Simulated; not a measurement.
Input:

Input:
```yaml
crystal:
  lattice:
    - [0.0, 2.7122460445, 2.7122460445]
    - [2.7122460445, 0.0, 2.7122460445]
    - [2.7122460445, 2.7122460445, 0.0]
  atoms:
    - { symbol: Cu, position: [0.75, 0.75, 0.75] }
    - { symbol: Cl, position: [0.5, 0.5, 0.5] }
kpoints:
  mp_grid: { grid: [9, 9, 9] }
basis: { xc_grid: 2 }
hamiltonian:
  xc: pbe
  pseudopotentials: { kind: paw }
scf:
  occupations: { method: gaussian, width: 0.01 }
relax:
  f_tol: 0.01
  max_steps: 60
  cell: { stress_tol: 0.015 }
output: { eigenvalues: true }
```

Output (shortened):

```
Pseudopotential: Cu, paw, valence charge 19
Pseudopotential: Cl, paw, valence charge 7
Functional definition: PBE
Crystal: 2 atoms, lattice volume = 39.904 Å³
Basis set: ecut = 420 eV, 749 PW (Γ), exchange–correlation on 54×54×54 points (8 copies of the dense FFT grid, shifted against one another)
Bands: 17, of which v1, the nominal top of the filled ones, is band 13 counted from 1 (12 counted from 0)
Symmetry: 24 space group operations
Space group: F-43m (ITA 216), of the structure as read, at distance tolerance 3.4e-5 Å
k-points: 35 of 729 (time reversal used)
SCF iter   1: F=—  HF=-7705.430412 eV  |F-HF|=—  |Δ(HF+E_count)|=         —  Δρ=5.77e-4  dr2=5.54e-5  ethr=1.77e-3  ⟨swp⟩=6.0  Hψ=3138  notcnv=0
preconditioner: auto → none
SCF iter   2: F=—  HF=-7705.430783 eV  |F-HF|=—  |Δ(HF+E_count)|=   3.71e-4  Δρ=6.78e-4  dr2=1.10e-4  ethr=2.13e-7  ⟨swp⟩=3.0  Hψ=1699  notcnv=0
SCF iter   3: F=—  HF=-7705.430778 eV  |F-HF|=—  |Δ(HF+E_count)|=   4.60e-6  Δρ=3.47e-4  dr2=2.56e-5  ethr=2.13e-7  ⟨swp⟩=2.0  Hψ=1080  notcnv=0
SCF iter   4: F=—  HF=-7705.430799 eV  |F-HF|=—  |Δ(HF+E_count)|=   2.10e-5  Δρ=1.60e-4  dr2=6.01e-6  ethr=9.84e-8  ⟨swp⟩=2.0  Hψ=1001  notcnv=0
SCF iter   5: F=—  HF=-7705.430802 eV  |F-HF|=—  |Δ(HF+E_count)|=   2.86e-6  Δρ=1.22e-4  dr2=3.31e-6  ethr=2.31e-8  ⟨swp⟩=2.3  Hψ=803  notcnv=0
SCF iter   6: F=—  HF=-7705.430802 eV  |F-HF|=—  |Δ(HF+E_count)|=   3.94e-7  Δρ=5.91e-5  dr2=7.71e-7  ethr=1.27e-8  ⟨swp⟩=2.0  Hψ=845  notcnv=0
SCF iter   7: F=-7705.430802 eV  HF=-7705.430802 eV  |F-HF|=5.75e-10  |Δ(HF+E_count)|=   1.38e-7  Δρ=2.32e-6  dr2=1.24e-9  ethr=3.85e-10  ⟨swp⟩=3.0  Hψ=2249  notcnv=0
SCF 1 converged in 7 iterations: F = -7705.430802 eV  dr2 = 1.24e-9
relax step   1: F+E_penalty+E_count = -7705.43080167 eV  Δ(F+E_penalty+E_count) = +0.000e0 eV  max|allowed force component| = 4.163e-17 eV/Å  Δτ_max = 0.0000 Å  P = -0.012 GPa  Ω = 39.904 Å³  (7 SCF iters, dr2 threshold 1.00e-7 eV, accepted)
Crystal: 2 atoms, lattice volume = 39.904 Å³
iter 1 solved again at ethr=3.16e-7 eV; its pass at ethr=3.10e-3 eV (dr2=8.21e-5 eV) is discarded
SCF iter   1: F=—  HF=-7705.430804 eV  |F-HF|=—  |Δ(HF+E_count)|=         —  Δρ=2.11e-6  dr2=9.38e-10  ethr=3.16e-7  ⟨swp⟩=3.0  Hψ=4708  notcnv=0
preconditioner: auto → none
SCF iter   2: F=—  HF=-7705.430802 eV  |F-HF|=—  |Δ(HF+E_count)|=   2.46e-6  Δρ=9.46e-7  dr2=2.19e-10  ethr=3.61e-12  ⟨swp⟩=3.0  Hψ=1370  notcnv=0
SCF iter   3: F=—  HF=-7705.430802 eV  |F-HF|=—  |Δ(HF+E_count)|=  4.73e-11  Δρ=8.00e-7  dr2=1.21e-10  ethr=1.00e-12  ⟨swp⟩=2.1  Hψ=876  notcnv=0
SCF iter   4: F=—  HF=-7705.430802 eV  |F-HF|=—  |Δ(HF+E_count)|=  4.91e-11  Δρ=3.16e-7  dr2=3.44e-11  ethr=1.00e-12  ⟨swp⟩=2.0  Hψ=801  notcnv=0
SCF iter   5: F=—  HF=-7705.430802 eV  |F-HF|=—  |Δ(HF+E_count)|=  5.46e-12  Δρ=1.41e-7  dr2=5.80e-12  ethr=1.00e-12  ⟨swp⟩=1.0  Hψ=595  notcnv=0
SCF iter   6: F=-7705.430802 eV  HF=-7705.430802 eV  |F-HF|=1.82e-12  |Δ(HF+E_count)|=  3.64e-12  Δρ=6.87e-8  dr2=1.32e-12  ethr=1.00e-12  ⟨swp⟩=5.0  Hψ=2254  notcnv=0
SCF 2 converged in 6 iterations: F = -7705.430802 eV  dr2 = 1.32e-12
relax step   2: F+E_penalty+E_count = -7705.43080168 eV  Δ(F+E_penalty+E_count) = -6.930e-10 eV  max|allowed force component| = 4.395e-17 eV/Å  Δτ_max = 0.0000 Å  P = -0.012 GPa  Ω = 39.904 Å³  stress off target by 1.19e-2 GPa  SCF on the basis re-selected at …
basis re-selected at this cell: Δ(F+E_penalty+E_count) = -6.930e-10 eV, ΔP = +0.000 GPa vs the last step
the relaxation is at rest under the 24 symmetry operations that the run kept from its start: a minimum is not shown …
SCF converged after 6 iterations
Stability not checked: this state was not tested for a lower state beside it, because too few of the mixer's solves of this state at the end of the SCF gave a …
Free energy (F): -7705.430802 eV
Harris-Foulkes:  -7705.430802 eV  (|F-HF|=1.82e-12)
Internal energy: -7705.430802 eV  (E = F + TS)
E sigma→0 (E₀):  -7705.430802 eV
Fermi energy:    7.539725 eV
--- Per-component energies (eV) ---
  E_band       = -520.523981
  E_kinetic    = 461.865774
  E_local      = -5880.762373  (includes V_loc(G=0)·N_el)
  E_nonlocal   = 436.824020
  E_hartree    = 2586.802670
  E_xc         = -193.853411
  E_vxc        = -233.862342  (∫ρ·V_xc dr)
  E_paw        = -2338.165809  (= ΣΔE_a)
  E_vpaw       = -478.194708  (= ΣTr[D̂ρ^β])
  E_aug_tail   = 0.000381  (compensation charges beyond the density's cutoff)
  E_ewald      = -2778.142053
  E_smearing   =  0.000000  (= −TS)
  E_closure    =  0.000000  (closes the sum)
  Σ components = -7705.430802   (vs F -7705.430802, Δ=0.00e0)
  [band-id]    e_kinetic+e_local+e_nonlocal+2·e_hartree+e_vxc+e_vpaw+e_augmentation_tail = -520.523909   (vs E_band -520.523981, Δ=7.20e-5)
--- Forces (eV/Å), atoms counted from 1 ---
  atom   1  Cu     0.00000000     0.00000000     0.00000000
  atom   2  Cl     0.00000000     0.00000000     0.00000000
  max |Σ_I F_I| component: 2.45e-16 eV/Å
--- Stress (GPa, compression-positive) ---
       -0.011883       0.000000       0.000000
        0.000000      -0.011883       0.000000
        0.000000       0.000000      -0.011883
  P = ⅓ Tr σ = -0.0119 GPa (-0.119 kbar)
--- Band table (eV; the first three rows and the last of 35) ---
  k-point 0: bands = ["-103.7616", "-61.1907", "-61.1907", "-61.1907", "-9.7228", "2.3714", "2.3714", "2.3714", "5.8138", "5.8138", "7.2766", "7.2766", "7.2766", "7.8027", "13.9278", "13.9278", "13.9278"]
  k-point 1: bands = ["-103.7617", "-61.1908", "-61.1907", "-61.1907", "-9.6746", "2.1294", "2.3745", "2.3745", "5.8065", "5.8065", "6.9630", "7.2196", "7.2196", "8.3546", "13.6487", "14.0873", "14.0873"]
  k-point 2: bands = ["-103.7617", "-61.1909", "-61.1907", "-61.1907", "-9.5491", "1.5886", "2.3807", "2.3807", "5.8025", "5.8025", "6.5523", "7.0713", "7.0713", "9.2493", "13.2954", "14.3784", "14.3784"]
  k-point 34: bands = ["-103.7616", "-61.1911", "-61.1910", "-61.1909", "-9.1494", "1.1912", "1.6161", "2.1925", "5.6460", "5.7391", "5.9982", "6.1901", "6.5169", "12.2392", "12.3710", "14.3098", "15.6237"]
--- Relaxed structure (1 steps of the walk, 1 accepted, 1 SCFs on fresh bases) ---
  F+E_penalty+E_count = -7705.43080168 eV   max|allowed force component| = 4.395e-17 eV/Å   (the final SCF, on the basis selected at the relaxed cell)
  cell:  # Å, volume = 39.9041 Å³
    - [0.0, 2.7122460445, 2.7122460445]
    - [2.7122460445, 0.0, 2.7122460445]
    - [2.7122460445, 2.7122460445, 0.0]
  atoms:
    - { symbol: Cu, position: [0.7499999999999999, 0.7499999999999999, 0.7499999999999999] }
    - { symbol: Cl, position: [0.49999999999999994, 0.49999999999999994, 0.49999999999999994] }
```

Cost: about 7 core-seconds (a rough figure) on shared cores.

The cell was relaxed with PBE under the symmetry of its start. The run is not spin-polarised.

Potentials: the later of the program's two PAW sets.

The program is a plane-wave DFT code.
